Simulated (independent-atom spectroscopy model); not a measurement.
Simulated characterisation of Zn₃InGaO₆

Density 5.846 g/cm³ (from a DFT-relaxed cell); formula mass 477 g/mol; mass fractions Zn 41.1 %, In 24.1 %, Ga 14.6 %, O 20.1 %.

**X-ray optical constants.** With n = 1 − δ + iβ, δ and β are computed by summing Henke factors over the formula unit; they are rough near edges. The attenuation length counts photoabsorption alone, and no critical angle is given where β exceeds 0.3 δ.

| hν (eV) | δ | β | attenuation length (μm) | critical angle (°) |
| --- | --- | --- | --- | --- |
| 71.4 | 5.276e-02 | 7.403e-02 | 0.0187 | – |
| 493 | 2.513e-03 | 1.002e-03 | 0.200 | – |
| 1253.6 | 5.925e-04 | 2.659e-04 | 0.296 | – |
| 1486.7 | 4.657e-04 | 1.523e-04 | 0.436 | – |
| 6403.8 | 2.665e-05 | 1.486e-06 | 10.4 | 0.418 |
| 6930.3 | 2.270e-05 | 1.109e-06 | 12.8 | 0.386 |
| 12398.4 | 7.167e-06 | 4.390e-07 | 18.1 | 0.217 |
| 14900 | 5.004e-06 | 2.229e-07 | 29.7 | 0.181 |
| 22162.9 | 2.262e-06 | 4.979e-08 | 89.4 | 0.122 |
| 25100 | 1.758e-06 | 3.091e-08 | 127 | 0.107 |

The total electron density is 1.61 per Å³.

**Photoelectron survey.** Peak areas are calculated for a homogeneous solid (computed cross sections, dipole angular factors, TPP-2M paths, tabulated binding energies of the elements, no chemical shifts). The TPP-2M gap parameter is set to 0, which shortens the paths if the solid is an insulator. At this photon energy non-dipole terms are ignored and TPP-2M is extrapolated. Listed are full shells bound by more than 14 eV, with kinetic energy above 150 eV and area above 1 % of the strongest (a doublet is listed only if both partners pass the cuts on binding and kinetic energy, and then whole if its stronger partner passes 1 %); Auger lines and the 2s levels of N, O and F are left out, and shallow levels are bands in real solids.

Conditions: photon energy 5414.7 eV, 54.7° between source and analyser.

| binding energy (eV) | assignment | relative intensity |
| --- | --- | --- |
| 16.9 | In 4d5/2 | 1.6 |
| 17.7 | In 4d3/2 | 1.2 |
| 73.5 | In 4p | 9.6 |
| 88.6 | Zn 3p3/2 | 10.8 |
| 91.4 | Zn 3p1/2 | 5.8 |
| 100.0 | Ga 3p3/2 | 4.2 |
| 103.5 | Ga 3p1/2 | 2.3 |
| 122.9 | In 4s | 4.4 |
| 139.8 | Zn 3s | 14.6 |
| 159.5 | Ga 3s | 5.4 |
| 443.9 | In 3d5/2 | 12.4 |
| 451.4 | In 3d3/2 | 8.9 |
| 532.0 | O 1s | 25.5 |
| 665.3 | In 3p3/2 | 32.5 |
| 703.2 | In 3p1/2 | 17.9 |
| 827.2 | In 3s | 19.1 |
| 1021.8 | Zn 2p3/2 | 74.7 |
| 1044.9 | Zn 2p1/2 | 40.1 |
| 1116.4 | Ga 2p3/2 | 28.6 |
| 1143.2 | Ga 2p1/2 | 15.4 |
| 1196.2 | Zn 2s | 82.1 |
| 1299.0 | Ga 2s | 29.2 |
| 3730.0 | In 2p3/2 | 100.0 |
| 3938.0 | In 2p1/2 | 50.4 |
| 4238.0 | In 2s | 29.8 |
